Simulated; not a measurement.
**Relaxing TlBi in the wurtzite type**

First guess:

```
CELL_PARAMETERS angstrom
4.55586 0.00000 0.00000
-2.27793 3.94549 0.00000
0.00000 0.00000 7.42605
ATOMIC_POSITIONS crystal
Tl 0.33333 0.66667 0.00000
Tl 0.66667 0.33333 0.50000
Bi 0.33333 0.66667 0.37600
Bi 0.66667 0.33333 0.87600
```

The calculation used DFT, PBE, PAW with the program's default frozen-core files, scalar-relativistic.

Cell and atoms relax within the symmetry of the start on a 9×9×5 k mesh with 0.08 eV Fermi–Dirac smearing.

The start is built from a prototype, known or not as a phase of this compound; the cutoff is 420 eV.

Spin–orbit coupling is left out, though it moves levels of the heavy atoms by tenths of an eV or more.

**Question.** What is the pressure of the first guess?

**Answer.** 12.26 GPa.

**Question.** What does it relax to?

**Answer.** a = 4.946 Å, b = 4.946 Å, c = 8.135 Å, α = 90.00°, β = 90.00°, γ = 120.00° (conventional cell), 43.08 Å³ per atom:
```
CELL_PARAMETERS angstrom
4.94584 0.00000 0.00000
-2.47292 4.28322 0.00000
0.00000 0.00000 8.13529
ATOMIC_POSITIONS crystal
Tl 0.33333 0.66667 0.00033
Tl 0.66667 0.33333 0.50033
Bi 0.33333 0.66667 0.37567
Bi 0.66667 0.33333 0.87567
```

**Question.** How much energy does the relaxation release?

**Answer.** 288 meV/atom.

Run time: the run behind this (4 atoms in its input) took 52 s (wall time) on one thread (processor not recorded). The program was a development build.
